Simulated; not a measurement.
### Question
BaTiO3 in space group Amm2 (No. 38; Ba on 2a, Ti on 2b, O on 4e, O on 2a) is relaxed with plane-wave PAW r²SCAN. What lattice parameters of the conventional cell result?

### Answer
a = 3.964 Å, b = 5.716 Å, c = 5.748 Å.

### Question
Give the free coordinates with the occupied sites.

### Answer
In one choice of origin and axes:

```csv
atom,site,symmetry,x,y,z
Ba,2a,mm2,0.0000,0.0000,0.9950
Ti,2b,mm2,0.5000,0.5000,0.9795
O,4e,m..,0.5000,0.2430,0.2663
O,2a,mm2,0.0000,0.0000,0.5130
```

### Question
Is it a metal or does it have a gap at this level?

### Answer
A gap of 2.66 eV, indirect.

This is a known low-temperature phase of the composition, computed here at zero pressure and temperature. The cell was relaxed with r²SCAN under the symmetry of its start; its stability against distortions is not shown here. The run is not spin-polarised. Spin–orbit coupling is left out wherever it is not named.

Potentials: the later of the program's two PAW sets.
